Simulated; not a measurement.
**Is this Al3Cu stable against decomposition?**

Method: DFT PBE, scalar-relativistic, plane waves, PAW. Settings: cutoff 420 eV, Γ-centred meshes spaced at most about 0.3 Å⁻¹, and about 0.25 Å⁻¹ or finer for metals (2π included), Gaussian smearing. No spin polarisation.

Formation energies are uncorrected and refer to the elements' standard structures at the same level.

All energies are static (0 K, no zero-point motion).

The competitors are the elements and 6 reference phases of this chemical system (from databases or known types: Al2Cu, Al3Cu, Al3Cu2, Al4Cu9, AlCu, AlCu3), relaxed at the same level; other known phases may be missing.

The candidate was reached from: Cu/Al ordered on a cell of Re.

```
Al Cu
1.0
    -1.96237    1.96237    3.94385
     1.96237   -1.96237    3.94385
     1.96237    1.96237   -3.94385
Al Cu
3 1
Direct
  0.75000 0.25000 0.50000
  0.25000 0.75000 0.50000
  0.50000 0.50000 0.00000
  0.00000 0.00000 0.00000
```

The lowest competing mixture at this composition:

```tsv
phase	space group	source	share of atoms	ΔE_f (eV/atom)
Al	-	element	0.2500	0.000
Al2Cu	Fm-3m (No. 225)	Materials Project	0.7500	-0.185
```

Question: What are the hull's energy here, the candidate's formation energy and its margin?

Answer: The hull lies at -0.139 eV/atom, the weighted sum of the last column. The candidate has -0.039 eV/atom, which is 100 meV/atom above it. The candidate matches no cell in the subsets of the Crystallography Open Database and the Materials Project at hand. It is metastable at best. Whether it is a true minimum wasn't tested by phonons. It has the TiAl3 (D0_22) type.
